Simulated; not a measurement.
MnGe2N4 as a free-standing sheet: computed properties

MnGe₂N₄:
```
CELL_PARAMETERS angstrom
      3.01273     0.00000     0.00000
     -1.50636     2.60910     0.00000
      0.00000     0.00000    40.00000
ATOMIC_POSITIONS crystal
  N  0.33333 0.66667 0.41392
  Ge 0.66667 0.33333 0.42876
  N  0.66667 0.33333 0.47512
  Mn 0.00000 0.00000 0.50000
  N  0.33333 0.66667 0.52488
  Ge 0.33333 0.66667 0.57124
  N  0.66667 0.33333 0.58608
```
The run is spin-polarised; directions of the spins, atom by atom: 0 0 0 ↑ 0 0 0.
The layer is periodic in x and y and isolated along z.

Method: plane-wave PAW r²SCAN+D4. Lattice and atoms are relaxed at this level; other levels are named.

**Structure**

| Quantity | Value |
|---|---|
| In-plane lattice | a = 3.013 Å |
| Distance between the outermost nuclei | 6.89 Å |

**Electronic structure**

| Quantity | Result |
|---|---|
| Band gap | 1.28 eV (indirect) |
| Valence-band maximum | on the Γ–M line, 19 % of the way from Γ |
| Conduction-band minimum | at M |
| Ionisation potential (Kohn–Sham) | 6.45 eV |
| Electron affinity (Kohn–Sham) | 5.17 eV |
| Electron effective mass, in the valley at M | 0.48 along x, 3.1 along y (mₑ) |
| Hole effective mass, in the valley on the Γ–M line, 19 % of the way from Γ | 3.5 along x, 2.6 along y (mₑ), for the valley at k = (-0.09375, 0, 0) in fractional coordinates; its Γ–M line is oblique to x and y, so these are not the principal masses |

**Magnetism**

| Quantity | Value |
|---|---|
| Magnetic order | ferromagnetic |
| Net moment | 0.43 μB per atom |

**Charges**

| Property | Result |
|---|---|
| Bader charges | N -1.57 to -1.42, Ge +2.12, Mn +1.75 e |

Space group P-3m1 (MA2Z4 (octahedral core, outer Z over the far inner Z)-type). The layer was typed in or built on a layer type; whether it exists free-standing was not checked. The r²SCAN+D4 relaxation kept the symmetry of its start; its stability against distortions is not shown here. Spin order of the final state: ferromagnetic, chosen from 2 collinear starts compared on coarse meshes (ties went to the first, and starts can fall back to one state), not a proven ground state. Other orbital occupations within this spin state were not tried. No Hubbard U is applied. Scalar-relativistic: spin–orbit coupling is off unless named, which matters more the heavier the elements.

Potentials: the later of the program's two PAW sets.
